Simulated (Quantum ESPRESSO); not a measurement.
## PSiO3F3 (finding a planted mistake in a log)

A calculation, not a measurement. The program is pw.x of Quantum ESPRESSO 7.5 (plane-wave density functional theory). The cell is made up: 8 atoms on a quartz lattice with one site empty, with randomly drawn elements, strain and displacements, not relaxed. PseudoDojo standard norm-conserving files (v0.5 for PBE, v0.4.1 for LDA and PBEsol) set the functional; there is no spin polarisation, spin-orbit coupling or dispersion term, and the masses in the input are unused placeholders.

Intended input:

```
&control calculation='scf', pseudo_dir='./dojo.nc.sr.pbe.v0_5.standard.upf', outdir='./o', disk_io='medium', tprnfor=.true., tstress=.true. /
&system ibrav=0, nat=8, ntyp=4, nbnd=30, ecutwfc=84.00895049, nosym=.true., tot_charge=0,
 occupations='smearing', smearing='fd', degauss=0.0018374661
/
&electrons conv_thr=7.350e-09, electron_maxstep=60, /
ATOMIC_SPECIES
F 1.0 F.upf
O 1.0 O.upf
P 1.0 P.upf
Si 1.0 Si.upf
CELL_PARAMETERS angstrom
4.9293 0.0 0.0
-2.4646 4.2689 0.0
0.0 0.0 5.4104
ATOMIC_POSITIONS angstrom
P 2.2645 0.0783 3.5527
Si -1.1257 2.0695 1.7518
O 1.4515 1.0766 4.2752
O 3.2019 0.6411 2.4601
F 2.7824 2.5044 0.6988
F 0.2095 1.7612 1.1443
O -1.1157 3.1569 2.9465
F 0.8484 3.6632 4.8422
K_POINTS automatic
5 5 4 1 1 1
```

The log is shortened where brackets say so; the opening notice, blank lines, dates and the lines on written files are dropped, and the path of the files is cut. It prints rydbergs, bohrs and kilobars, and counts compression as positive stress. Where no state is partly filled, the Fermi energy that it prints is only some level between the filled and the empty states on the mesh, and need not lie in the true gap.

Log of the intended run:

```
     Program PWSCF v.7.5
     Parallel version (MPI & OpenMP), running on       1 processor cores
     Number of MPI processes:                 1
     Threads/MPI process:                     1
     [start-up lines left out]
     bravais-lattice index     =            0
     lattice parameter (alat)  =       9.3150  a.u.
     unit-cell volume          =     768.2936 (a.u.)^3
     number of atoms/cell      =            8
     number of atomic types    =            4
     number of electrons       =        48.00
     number of Kohn-Sham states=           30
     kinetic-energy cutoff     =      84.0090  Ry
     charge density cutoff     =     336.0358  Ry
     scf convergence threshold =      7.3E-09
     mixing beta               =       0.7000
     number of iterations used =            8  plain     mixing
     Exchange-correlation= PBE
                           (   1   4   3   4   0   0   0)
     [axes and pseudopotential details left out]
   Cartesian axes
     site n.     atom                  positions (alat units)
         1        P      tau(   1) = (   0.4593959   0.0158846   0.7207311  )
         2        Si     tau(   2) = (  -0.2283691   0.4198365   0.3553851  )
         3        O      tau(   3) = (   0.2944637   0.2184083   0.8673037  )
         4        O      tau(   4) = (   0.6495648   0.1300590   0.4990769  )
         5        F      tau(   5) = (   0.5644615   0.5080640   0.1417646  )
         6        F      tau(   6) = (   0.0425010   0.3572921   0.2321425  )
         7        O      tau(   7) = (  -0.2263405   0.6404358   0.5977522  )
         8        F      tau(   8) = (   0.1721137   0.7431481   0.9823301  )
     number of k points=    50  Fermi-Dirac smearing, width (Ry)=  0.0018
                       cart. coord. in units 2pi/alat
        k(    1) = (   0.1000000   0.1732039   0.1138848), wk =   0.0400000
        k(    2) = (   0.1000000   0.1732039   0.3416545), wk =   0.0400000
     [further k points left out]
     Dense  grid:    79967 G-vectors     FFT dimensions: (  60,  60,  60)
     Estimated max dynamical RAM per process >     101.75 MB
     Initial potential from superposition of free atoms
     starting charge      47.9992, renormalised to      48.0000
     Starting wfcs are   32 randomized atomic wfcs
     total cpu time spent up to now is       11.1 secs
     per-process dynamical memory:    79.5 Mb
     Self-consistent Calculation
     iteration #  1     ecut=    84.01 Ry     beta= 0.70
     Davidson diagonalization with overlap
     ethr =  1.00E-02,  avg # of iterations =  3.2
     total cpu time spent up to now is       47.1 secs
     total energy              =    -269.19282756 Ry
     estimated scf accuracy    <       1.60674127 Ry
     iteration #  2     ecut=    84.01 Ry     beta= 0.70
     Davidson diagonalization with overlap
     ethr =  3.35E-03,  avg # of iterations =  3.0
     total cpu time spent up to now is       83.3 secs
     total energy              =    -269.53952665 Ry
     estimated scf accuracy    <       1.69122598 Ry
     [iterations 3 to 9 left out]
     iteration # 10     ecut=    84.01 Ry     beta= 0.70
     Davidson diagonalization with overlap
     ethr =  7.90E-10,  avg # of iterations =  2.0
     total cpu time spent up to now is      298.7 secs
     total energy              =    -269.89638823 Ry
     estimated scf accuracy    <       0.00000008 Ry
     iteration # 11     ecut=    84.01 Ry     beta= 0.70
     Davidson diagonalization with overlap
     ethr =  1.77E-10,  avg # of iterations =  2.0
     total cpu time spent up to now is      325.0 secs
     End of self-consistent calculation
     [lines on levels left out]
     the Fermi energy is     2.7323 ev
!    total energy              =    -269.89638824 Ry
     estimated scf accuracy    <          1.8E-09 Ry
     smearing contrib. (-TS)   =       0.00000000 Ry
     internal energy E=F+TS    =    -269.89638824 Ry
     The total energy is F=E-TS. E is the sum of the following terms:
     one-electron contribution =    -148.43036662 Ry
     hartree contribution      =      98.15478505 Ry
     xc contribution           =     -65.91280633 Ry
     ewald contribution        =    -153.70800033 Ry
     convergence has been achieved in  11 iterations
     Forces acting on atoms (cartesian axes, Ry/au):
     atom    1 type  3   force =    -0.00604131    0.00274919    0.14966646
     atom    2 type  4   force =    -0.09133089   -0.05303611    0.08741221
     atom    3 type  2   force =     0.00546701   -0.03194799   -0.03789037
     atom    4 type  2   force =     0.03380119   -0.00374974   -0.03262525
     atom    5 type  1   force =    -0.02452482    0.02060275   -0.03147948
     atom    6 type  1   force =     0.09628164   -0.02841594   -0.02885395
     atom    7 type  2   force =     0.06749702    0.04637156    0.03044187
     atom    8 type  1   force =    -0.08114984    0.04742629   -0.13667149
     Total force =     0.306627     Total SCF correction =     0.000068
     Computing stress (Cartesian axis) and pressure
          total   stress  (Ry/bohr**3)                   (kbar)     P=       -2.50
   0.00020701  -0.00018867  -0.00035669           30.45      -27.75      -52.47
  -0.00018867  -0.00009451   0.00027028          -27.75      -13.90       39.76
  -0.00035669   0.00027028  -0.00016344          -52.47       39.76      -24.04
     init_run     :     10.59s CPU     11.01s WALL (       1 calls)
     electrons    :    306.05s CPU    313.86s WALL (       1 calls)
     forces       :      5.55s CPU      5.61s WALL (       1 calls)
     stress       :     17.61s CPU     17.74s WALL (       1 calls)
     [timing details left out]
     PWSCF        :   5m39.99s CPU   5m48.58s WALL
     JOB DONE.
```

A second run was made from an input with one planted mistake. Its log:

```
     Program PWSCF v.7.5
     Parallel version (MPI & OpenMP), running on       1 processor cores
     Number of MPI processes:                 1
     Threads/MPI process:                     1
     [start-up lines left out]
     bravais-lattice index     =            0
     lattice parameter (alat)  =       9.3150  a.u.
     unit-cell volume          =     768.2936 (a.u.)^3
     number of atoms/cell      =            8
     number of atomic types    =            4
     number of electrons       =        48.00
     number of Kohn-Sham states=           30
     kinetic-energy cutoff     =      43.8787  Ry
     charge density cutoff     =     175.5148  Ry
     scf convergence threshold =      7.3E-09
     mixing beta               =       0.7000
     number of iterations used =            8  plain     mixing
     Exchange-correlation= PBE
                           (   1   4   3   4   0   0   0)
     [axes and pseudopotential details left out]
   Cartesian axes
     site n.     atom                  positions (alat units)
         1        P      tau(   1) = (   0.4593959   0.0158846   0.7207311  )
         2        Si     tau(   2) = (  -0.2283691   0.4198365   0.3553851  )
         3        O      tau(   3) = (   0.2944637   0.2184083   0.8673037  )
         4        O      tau(   4) = (   0.6495648   0.1300590   0.4990769  )
         5        F      tau(   5) = (   0.5644615   0.5080640   0.1417646  )
         6        F      tau(   6) = (   0.0425010   0.3572921   0.2321425  )
         7        O      tau(   7) = (  -0.2263405   0.6404358   0.5977522  )
         8        F      tau(   8) = (   0.1721137   0.7431481   0.9823301  )
     number of k points=    50  Fermi-Dirac smearing, width (Ry)=  0.0018
                       cart. coord. in units 2pi/alat
        k(    1) = (   0.1000000   0.1732039   0.1138848), wk =   0.0400000
        k(    2) = (   0.1000000   0.1732039   0.3416545), wk =   0.0400000
     [further k points left out]
     Dense  grid:    30199 G-vectors     FFT dimensions: (  40,  40,  45)
     Estimated max dynamical RAM per process >      39.93 MB
     Check: negative core charge=   -0.000246
     Initial potential from superposition of free atoms
     starting charge      47.9992, renormalised to      48.0000
     Starting wfcs are   32 randomized atomic wfcs
     total cpu time spent up to now is        3.8 secs
     per-process dynamical memory:    33.5 Mb
     Self-consistent Calculation
     iteration #  1     ecut=    43.88 Ry     beta= 0.70
     Davidson diagonalization with overlap
     ethr =  1.00E-02,  avg # of iterations =  3.2
     total cpu time spent up to now is       10.1 secs
     total energy              =    -268.47605778 Ry
     estimated scf accuracy    <       1.21771525 Ry
     iteration #  2     ecut=    43.88 Ry     beta= 0.70
     Davidson diagonalization with overlap
     ethr =  2.54E-03,  avg # of iterations =  3.0
     total cpu time spent up to now is       16.7 secs
     total energy              =    -268.70466493 Ry
     estimated scf accuracy    <       1.21755971 Ry
     [iterations 3 to 9 left out]
     iteration # 10     ecut=    43.88 Ry     beta= 0.70
     Davidson diagonalization with overlap
     ethr =  3.57E-10,  avg # of iterations =  2.0
     total cpu time spent up to now is       72.3 secs
     total energy              =    -268.97365343 Ry
     estimated scf accuracy    <       0.00000002 Ry
     iteration # 11     ecut=    43.88 Ry     beta= 0.70
     Davidson diagonalization with overlap
     ethr =  4.59E-11,  avg # of iterations =  2.1
     total cpu time spent up to now is       79.2 secs
     End of self-consistent calculation
     [lines on levels left out]
     the Fermi energy is     2.5310 ev
!    total energy              =    -268.97365343 Ry
     estimated scf accuracy    <          1.3E-09 Ry
     smearing contrib. (-TS)   =       0.00000000 Ry
     internal energy E=F+TS    =    -268.97365343 Ry
     The total energy is F=E-TS. E is the sum of the following terms:
     one-electron contribution =    -146.40256037 Ry
     hartree contribution      =      96.71887411 Ry
     xc contribution           =     -65.58196649 Ry
     ewald contribution        =    -153.70800069 Ry
     convergence has been achieved in  11 iterations
     Forces acting on atoms (cartesian axes, Ry/au):
     atom    1 type  3   force =    -0.00235224   -0.00005527    0.15009121
     atom    2 type  4   force =    -0.08995571   -0.05242516    0.08680139
     atom    3 type  2   force =    -0.00329523   -0.02483293   -0.03547193
     atom    4 type  2   force =     0.03908197   -0.00601922   -0.03665410
     atom    5 type  1   force =    -0.02636731    0.02291297   -0.03616080
     atom    6 type  1   force =     0.10011074   -0.03204168   -0.03226032
     atom    7 type  2   force =     0.06054008    0.04660111    0.03585467
     atom    8 type  1   force =    -0.07776229    0.04586019   -0.13220011
     Total force =     0.305070     Total SCF correction =     0.000038
     Computing stress (Cartesian axis) and pressure
          total   stress  (Ry/bohr**3)                   (kbar)     P=     -694.59
  -0.00448250  -0.00020830  -0.00032017         -659.40      -30.64      -47.10
  -0.00020830  -0.00484907   0.00025563          -30.64     -713.32       37.60
  -0.00032017   0.00025563  -0.00483359          -47.10       37.60     -711.05
     init_run     :      2.42s CPU      3.75s WALL (       1 calls)
     electrons    :     62.94s CPU     75.62s WALL (       1 calls)
     forces       :      1.09s CPU      1.10s WALL (       1 calls)
     stress       :      3.82s CPU      3.84s WALL (       1 calls)
     [timing details left out]
     PWSCF        :   1m10.36s CPU   1m24.49s WALL
     JOB DONE.
```

Question: what was wrong in the second input?

Answer: the plane-wave cutoff is too low. The input lines that differ, file-writing options aside:

```
- &system ibrav=0, nat=8, ntyp=4, nbnd=30, ecutwfc=84.00895049, nosym=.true., tot_charge=0,
+ &system ibrav=0, nat=8, ntyp=4, nbnd=30, ecutwfc=43.87869068, nosym=.true., tot_charge=0,
```

```
                                            intended run  run with the mistake
                          free energy (eV)     -3672.127             -3659.573
                    smearing term -TS (eV)        0.0000                0.0000
                            pressure (GPa)         -0.25                -69.46
            largest force component (eV/Å)         3.848                 3.859
largest change of a force component (eV/Å)                               0.225
                                iterations            11                    11
```

For scale, a rerun of the intended cell at 1437 eV and a 7 x 7 x 6 mesh moved values by no more than 0.003 eV in energy, 0.03 GPa in stress and 0.003 eV/Å in force.